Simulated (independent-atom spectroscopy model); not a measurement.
# X-ray fluorescence of Na₂H₂Pd

Material: Na₂H₂Pd, density 3.666 g/cm³ (from a DFT-relaxed cell). Calculated with the Sherman equation for a thick sample under monochromatic light: primary fluorescence only, ideal detector. Only a fixed set of main lines is modelled (Kα, Kβ; from Sc Lℓ, Lη, Lα, Lβ1-4,6,15, Lγ1-3; from Gd Mα and Mβ, which are rough), and Siegbahn partners within 80 eV are merged at their weighted mean. Lines under 1 keV or 0.3 % are left out.

Conditions: 22.163 keV photons, incidence 45°, take-off 45° from the surface.

```tsv
energy (keV)	assignment	relative intensity	depth (μm)
1.041	Na Kα1,2	0.53	0.45
2.503	Pd Lℓ	2.7	2.5
2.660	Pd Lη	0.89	2.9
2.838	Pd Lα1,2	100.0	3.5
2.990	Pd Lβ1	40.1	3.9
3.062	Pd Lβ3,4	26.6	4.2
3.087	Pd Lβ6	0.86	4.3
3.172	Pd Lβ2,15	10.7	4.6
3.329	Pd Lγ1	1.7	2.0
3.553	Pd Lγ2,3	2.0	1.8
```

The depth is the 1/e sampling depth of each line in this geometry.

Q: How do the shares of the listed intensity compare with the atomic fractions?

A: Pd: 99.7 % of the intensity, 20.0 % of the atoms; Na: 0.3 % of the intensity, 40.0 % of the atoms. Excitation, fluorescence yield and absorption in the matrix differ from line to line. No peak is listed for H (not excited, outside the range or under the cut).
